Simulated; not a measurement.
# Two inputs for CsPb2Br5

Cell: a Materials Project structure (computed, not necessarily an observed phase), atoms as given.

Space group I4/mcm (No. 140); a = 8.5372, c = 15.5859 Å.

```csv
site,Wyckoff,site symmetry,x,y,z
Cs,4a,422,0.0000,0.0000,0.7500
Pb,8h,m.2m,0.3326,0.1674,0.5000
Br7,4c,4/m..,0.0000,0.0000,0.5000
Br9,16l,..m,0.1538,0.3462,0.3736
```

One atom of each set is listed; the run and its k-mesh use a cell of 16 atoms with edges of 9.86, 9.86, 9.86 Å.

Reference run. The numbers come from a DFT calculation (PBE, plane waves and PAW (field gradients read without the response of the frozen cores, which leaves them typically 4 to 6 % off), scalar-relativistic, 420 eV cutoff, Γ-centred 5×5×5 k-points, Fermi–Dirac smearing 0.02 eV).

(1) The input is changed as follows: `scf.mixing.preconditioner`: not typed → kerker; `total_charge`: not typed → 1. What happens to V_zz (10²¹ V/m²) and η?

## Answers

(1) 

| site | V_zz reference | η reference | V_zz changed | η changed |
| --- | --- | --- | --- | --- |
| Cs | -0.37 | 0.00 | -0.66 | 0.00 |
| Pb | 14.74 | 0.69 | 12.93 | 0.68 |
| Br7 | -17.52 | 0.00 | -18.85 | 0.00 |
| Br9 | 9.20 | 0.49 | 13.10 | 0.70 |

The largest change of V_zz is on Br9, from 9.20 to 13.10. In per cent, |V_zz| changes by -12 on Pb, +8 to +42 on Br (all sites that start above 2). Where |V_zz| stays above 0.1, η moves most on Br9, from 0.49 to 0.70. The changed cell holds a charge of +1 on a uniform background, so it isn't the neutral crystal. It has an odd number of electrons and no spin polarisation, so the extra carrier is shared by both spins and spread out, where a real one carries spin and can localise. The gap no longer holds the Fermi energy in the changed run, so its gradients also hang on the k-mesh and the smearing. SCF iterations: 6 and 10.

On the reference run: Spin–orbit coupling is left out, which by the program's warning shifts gradients at and beside heavy atoms such as Pb by some per cent, and by up to a factor of two.

Time and hardware: of two timed runs behind this (inputs of 16 atoms), the shorter needed 84 s of wall time and the longer 1.7 min, on one thread of Intel Xeon Platinum 8488C (Sapphire Rapids). Launch command: `dft run input.yaml --threads 1 --pin off --max-ram 3072MiB --backend cpu --events-out ev --progress --plain --runs-dir out`. The hosts were shared with other jobs. The program was a development build.
